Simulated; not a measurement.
Input file for the program:

Input:
```yaml
crystal:
  lattice:
    - [1.5874092119, 0.9164911358, 6.6759]
    - [-1.5874092119, 0.9164911358, 6.6759]
    - [0.0, -1.8329822717, 6.6759]
  atoms:
    - { symbol: Sc, position: [0.5, 0.5, 0.5] }
    - { symbol: Pt, position: [0.0, 0.0, 0.0] }
    - { symbol: N, position: [0.887759, 0.887759, 0.887759] }
    - { symbol: N, position: [0.112241, 0.112241, 0.112241] }
kpoints:
  mp_grid: { grid: [9, 9, 9] }
hamiltonian:
  xc: r2scan
  pseudopotentials: { paw: { folder: ./paw }, kind: paw }
scf:
  occupations: { method: gaussian, width: 0.05 }
relax:
  f_tol: 0.02
  max_steps: 150
  cell: {}
output: { eigenvalues: true }
```

Output (shortened):

```
basis.fft_grid_basis auto: the FFT boxes are laid along the combinations [[1, 0, -1], [0, 1, -1], [0, 0, 1]] of the cell's own vectors, 3.175, 3.175 and 6.923 …
Pseudopotential: Sc, paw, valence charge 11
Pseudopotential: Pt, paw, valence charge 18
Pseudopotential: N, paw, valence charge 5
Functional definition: r2SCAN
Crystal: 4 atoms, lattice volume = 58.274 Å³
Basis set: ecut = 500 eV, 1465 PW (Γ), FFT grids on a1−a3, a2−a3, a3, exchange–correlation on 96×96×216 points (64 copies of the dense FFT grid, shifted against one another)
Bands: 24, of which v1, the nominal top of the filled ones, is band 20 counted from 1 (19 counted from 0)
Symmetry: 12 space group operations
Space group: R-3m (ITA 166), of the structure as read, at distance tolerance 3.9e-5 Å
k-points: 85 of 729
the search or the solves at the SCF's close seem to have found levels that the self-consistency loop had missed (the run counts 3) …
SCF 1 converged in 12 iterations: F = -15447.924124 eV  dr2 = 7.94e-10
relax step   1: F+E_penalty+E_count = -15447.92412380 eV  Δ(F+E_penalty+E_count) = +0.000e0 eV  max|allowed force component| = 3.538e0 eV/Å  Δτ_max = 0.0000 Å  P = -13.700 GPa  Ω = 58.274 Å³  (12 SCF iters, dr2 threshold 1.00e-7 eV, accepted)
Crystal: 4 atoms, lattice volume = 54.723 Å³
Basis set: ecut = 500 eV, 1385 PW (Γ), FFT grids on a1−a3, a2−a3, a3, exchange–correlation on 96×96×216 points (64 copies of the dense FFT grid, shifted against one another)
SCF 2 converged in 9 iterations: F = -15449.305010 eV  dr2 = 4.22e-8
relax step   2: F+E_penalty+E_count = -15449.30501010 eV  Δ(F+E_penalty+E_count) = -1.381e0 eV  max|allowed force component| = 2.437e0 eV/Å  Δτ_max = 0.1167 Å  P = -8.993 GPa  Ω = 54.723 Å³  energy of the carried Pulay correction = +1.323e-3 eV  (9 SCF iters, …
Crystal: 4 atoms, lattice volume = 52.090 Å³
Basis set: ecut = 500 eV, 1305 PW (Γ), FFT grids on a1−a3, a2−a3, a3, exchange–correlation on 96×96×216 points (64 copies of the dense FFT grid, shifted against one another)
SCF 3 converged in 8 iterations: F = -15449.627991 eV  dr2 = 3.91e-8
relax step   3: F+E_penalty+E_count = -15449.62799070 eV  Δ(F+E_penalty+E_count) = -3.230e-1 eV  max|allowed force component| = 1.998e0 eV/Å  Δτ_max = 0.1130 Å  P = +8.735 GPa  Ω = 52.090 Å³  energy of the carried Pulay correction = +2.360e-3 eV  (8 SCF …
Crystal: 4 atoms, lattice volume = 54.752 Å³
SCF 4 converged in 8 iterations: F = -15449.750714 eV  dr2 = 7.36e-8
relax step   4: F+E_penalty+E_count = -15449.75071435 eV  Δ(F+E_penalty+E_count) = -1.227e-1 eV  max|allowed force component| = 4.705e-1 eV/Å  Δτ_max = 0.0789 Å  P = -2.790 GPa  Ω = 54.752 Å³  energy of the carried Pulay correction = +1.312e-3 eV  (8 SCF …
Crystal: 4 atoms, lattice volume = 54.320 Å³
Basis set: ecut = 500 eV, 1371 PW (Γ), FFT grids on a1−a3, a2−a3, a3, exchange–correlation on 96×96×216 points (64 copies of the dense FFT grid, shifted against one another)
SCF 5 converged in 7 iterations: F = -15449.764021 eV  dr2 = 4.31e-8
relax step   5: F+E_penalty+E_count = -15449.76402107 eV  Δ(F+E_penalty+E_count) = -1.331e-2 eV  max|allowed force component| = 7.875e-2 eV/Å  Δτ_max = 0.0020 Å  P = -0.173 GPa  Ω = 54.320 Å³  energy of the carried Pulay correction = +1.479e-3 eV  (7 SCF …
Crystal: 4 atoms, lattice volume = 54.327 Å³
SCF 6 converged in 5 iterations: F = -15449.764229 eV  dr2 = 1.63e-7
relax step   6: F+E_penalty+E_count = -15449.76422878 eV  Δ(F+E_penalty+E_count) = -2.077e-4 eV  max|allowed force component| = 1.945e-4 eV/Å  Δτ_max = 0.0016 Å  P = +0.027 GPa  Ω = 54.327 Å³  energy of the carried Pulay correction = +1.476e-3 eV  (5 SCF …
Crystal: 4 atoms, lattice volume = 54.327 Å³
Basis set: ecut = 500 eV, 1371 PW (Γ), FFT grids on a1−a3, a2−a3, a3, exchange–correlation on 96×96×192 points (64 copies of the dense FFT grid, shifted against one another)
SCF 7 converged in 8 iterations: F = -15449.762829 eV  dr2 = 9.15e-13
relax step   7: F+E_penalty+E_count = -15449.76282874 eV  Δ(F+E_penalty+E_count) = +1.400e-3 eV  max|allowed force component| = 1.326e-3 eV/Å  Δτ_max = 0.0000 Å  P = +0.028 GPa  Ω = 54.327 Å³  stress off target by 3.58e-2 GPa  SCF on the basis re-selected at …
SCF converged after 8 iterations
Free energy (F): -15449.762829 eV
Harris-Foulkes:  -15449.762829 eV  (|F-HF|=3.64e-12)
Internal energy: -15449.757498 eV  (E = F + TS)
E sigma→0 (E₀):  -15449.760163 eV
Entropy (-TS):   -0.005331 eV (-1.333 meV/atom)
Fermi energy:    11.851198 eV
--- Per-component energies (eV) ---
  E_band       = -459.546399
  E_kinetic    = 1057.351663
  E_local      = -3187.954877  (includes V_loc(G=0)·N_el)
  E_nonlocal   = 414.653452
  E_hartree    = 1173.872678
  E_xc         = -418.099774
  E_vxc        = -578.876587  (∫ρ·V_xc dr)
  E_paw        = -10766.248328  (= ΣΔE_a)
  E_vpaw       = -549.534176  (= ΣTr[D̂ρ^β])
  E_aug_tail   = 0.000662  (compensation charges beyond the density's cutoff)
  E_vtau       = 37.068126  (kinetic-family band-sum trace: ∫τ·v_τ [+ j·A + Jᵃ·Aᵃ] dr)
  E_ewald      = -3722.803735
  E_core_change = -0.529238  (= ΣΔE_core)
  E_smearing   = -0.005331  (= −TS)
  E_closure    =  0.000000  (closes the sum)
  Σ components = -15449.762829   (vs F -15449.762829, Δ=0.00e0)
--- Forces (eV/Å), atoms counted from 1 ---
  atom   1  Sc     0.00000000     0.00000000     0.00000000
  atom   2  Pt     0.00000000     0.00000000     0.00000000
  atom   3  N      0.00000000     0.00000000    -0.00132571
  atom   4  N      0.00000000     0.00000000     0.00132571
  max |Σ_I F_I| component: 0.0 eV/Å
--- Stress (GPa, compression-positive) ---
        0.023369       0.000000       0.000000
        0.000000       0.023369       0.000000
        0.000000       0.000000       0.035798
  P = ⅓ Tr σ = 0.0275 GPa (0.275 kbar)
--- Band table (eV; the first three rows and the last of 85) ---
  k-point 0: bands = ["-89.2633", "-43.3632", "-42.4430", "-42.4430", "-38.4112", "-16.2372", "-15.8930", "-15.8930", "-4.3450", "-2.0407", "4.6108", "6.4330", "7.2696", "7.2696", "8.8772", "8.8772", "10.3454", "11.0564", "11.0564", "11.1345", "11.1345", …
  k-point 1: bands = ["-89.2630", "-43.3626", "-42.4498", "-42.4448", "-38.4048", "-16.2230", "-15.9551", "-15.9047", "-4.2193", "-2.0842", "4.7397", "6.6956", "7.0428", "7.2839", "8.7844", "9.0274", "10.0845", "10.6638", "10.7472", "11.4162", "11.4324", …
  k-point 2: bands = ["-89.2624", "-43.3608", "-42.4667", "-42.4492", "-38.3887", "-16.1885", "-16.1065", "-15.9342", "-3.8941", "-2.1993", "5.0785", "6.6088", "7.3201", "7.3223", "8.5757", "9.4134", "9.5174", "10.1577", "10.2039", "11.7966", "11.8838", …
  k-point 84: bands = ["-89.2630", "-43.3626", "-42.4498", "-42.4448", "-38.4047", "-16.2274", "-15.9547", "-15.9048", "-3.4315", "-3.2000", "6.3440", "6.9987", "7.5269", "7.7313", "7.7700", "8.7700", "8.9318", "9.1060", "9.3183", "12.8172", "13.0319", …
--- Relaxed structure (6 steps of the walk, 6 accepted, 1 SCFs on fresh bases) ---
  F+E_penalty+E_count = -15449.76282874 eV   max|allowed force component| = 1.326e-3 eV/Å   (the final SCF, on the basis selected at the relaxed cell)
  cell:  # Å, volume = 54.3270 Å³
    - [1.6204532365375028, 0.9355691123092169, 5.972441264173427]
    - [-1.6204532365375028, 0.9355691123092169, 5.972441264173427]
    - [0.0, -1.8711382246631643, 5.97244126416642]
  atoms:
    - { symbol: Sc, position: [0.5, 0.5, 0.5000000000000001] }
    - { symbol: Pt, position: [-5.169905055095092e-19, -5.169905055095092e-19, -5.169905055160648e-19] }
    - { symbol: N, position: [0.8954657719922339, 0.8954657719922339, 0.895465771992234] }
    - { symbol: N, position: [0.10453422800776563, 0.10453422800776563, 0.10453422800776564] }
```

Cost: about 90 core-seconds (a rough figure) on shared cores.

The start of the workflow was typed in or built on a structure type; neither database checked (COD, Materials Project) lists it. Its standing as an ambient phase is unchecked. The r²SCAN relaxation kept the symmetry of its start; its stability against distortions is not shown here. The run is not spin-polarised. Scalar-relativistic: spin–orbit coupling is off unless named, which matters more the heavier the elements.

Potentials: the earlier of the program's two PAW sets. The files were generated under PBE; for other functionals the program regenerates the frozen cores, and for LDA and PBEsol the local potential too.

The program is a plane-wave DFT code.
